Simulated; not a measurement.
**RaTe (zincblende structure)**

Computed with an electronic-structure code (plane waves, PAW, 600 eV cutoff): PBE, scalar-relativistic, no spin polarisation, 8×8×8 k-mesh, Gaussian smearing of 0.05 eV. The datasets are the program's generated set soft_2.

```
Ra Te
1.0
     0.00000    4.02041    4.02041
     4.02041    0.00000    4.02041
     4.02041    4.02041    0.00000
Ra Te
1 1
Direct
  0.00000 0.00000 0.00000
  0.25000 0.25000 0.25000
```

This is a trial structure: the heavier alkaline earths' oxides and chalcogenides take the rock-salt structure.

The cell has space group F-43m (read at 0.01 Å). In it the stress is -0.01, -0.01, -0.01, 0.00, 0.00, 0.00 GPa and the largest force component 0.000 eV/Å. Each change below starts from this cell, without further relaxation. Stress is in GPa, positive in compression, in the order xx, yy, zz, yz, xz, xy; energies are counted from the cell above.

Problem. One atom was moved along a Cartesian axis, and these forces appeared. Which atom, and about how far?
| atom | Fx (eV/Å) | Fy | Fz |
| --- | --- | --- | --- |
| Ra1 | 0.000 | 0.312 | 0.000 |
| Te2 | 0.000 | -0.312 | 0.000 |

Solution. Atom 2 (Te) is moved by 0.12 Å along y; the energy changes by 18.7 meV per cell. Moving the other atom the opposite way is the same thing.

Problem. One atom was moved along a Cartesian axis, and these forces appeared. Which atom, and about how far?
```
atom  Fx (eV/Å)     Fy      Fz
 Ra1      0.000  0.000  -0.312
 Te2      0.000  0.000   0.312
```

Solution. Atom 1 (Ra) is moved by 0.12 Å along z; the energy changes by 18.7 meV per cell. Moving the other atom the opposite way is the same thing.

Problem. What stress follows from an engineering strain of 3 % in xz, atoms carried along?

Solution. 0.01, 0.02, 0.01, 0.00, -0.38, 0.00 GPa; the energy changes by 4.7 meV per cell.
```
atom  Fx (eV/Å)      Fy     Fz
 Ra1      0.000   0.133  0.000
 Te2      0.000  -0.133  0.000
```
The change of the stress over the strain gives a clamped-atom stiffness of about 12.8 GPa for this component.
In a harmonic crystal the energy would rise by V(½Cε² − σ₀ε), with σ₀ the stress of the unstrained cell, = 4.7 meV, which matches.

Problem. A single strain component, atoms carried along, gave the stress 0.01, 0.00, 0.00, -0.26, 0.00, 0.00. Which component, and about how large?

Solution. An engineering strain of 2 % in yz; the energy changes by 2.1 meV per cell.

Problem. All atoms and the cell are disturbed at random:
```xyz
2
Lattice="0.0080 3.9963 4.0037 4.0792 -0.0386 4.0503 4.0402 4.0039 0.0004" Properties=species:S:1:pos:R:3 pbc="T T T"
Ra    0.0367    0.0226   -0.0028
Te    1.9952    1.9678    2.0164
```
Give the energy change, the stress and the forces.

Solution. 13.0 meV per cell; stress -0.16, -0.12, -0.11, 0.52, 0.10, 0.08 GPa. The gap on the mesh goes from 2.09 eV to 2.08 eV.
```
atom  Fx (eV/Å)      Fy      Fz
 Ra1     -0.234  -0.068  -0.033
 Te2      0.235   0.068   0.033
```

Problem. All atoms and the cell are disturbed at random:
```
CELL_PARAMETERS angstrom
0.00667 4.11349 4.12372
4.08001 0.04515 4.08524
4.07664 4.07163 0.04852
ATOMIC_POSITIONS crystal
Ra 0.97778 0.03387 0.00420
Te 0.27222 0.21613 0.24580
```
Give the energy change, the stress and the forces.

Solution. 114.3 meV per cell; stress -0.60, -0.25, -0.19, 1.02, -0.51, 0.14 GPa. The gap on the mesh goes from 2.09 eV to 1.97 eV.
| atom | Fx (eV/Å) | Fy | Fz |
| --- | --- | --- | --- |
| Ra1 | -0.554 | 0.230 | -0.008 |
| Te2 | 0.554 | -0.230 | 0.008 |

Kohn–Sham gaps of semilocal functionals lie under measured ones, often by a third or more. Spin–orbit coupling, which matters for such heavy elements, is left out.

Run times: 7 timed runs behind this (PBE single point; inputs of 2 atoms) took 8.2 to 36 s of wall time each (median 19 s), on 2 threads of Arm Neoverse V1. Launch command: `dft run input.yaml --threads 2 --pin off --max-ram 3072MiB --backend cpu --events-out ev --progress --plain --runs-dir out`. The hosts were shared, and the program was a development build.
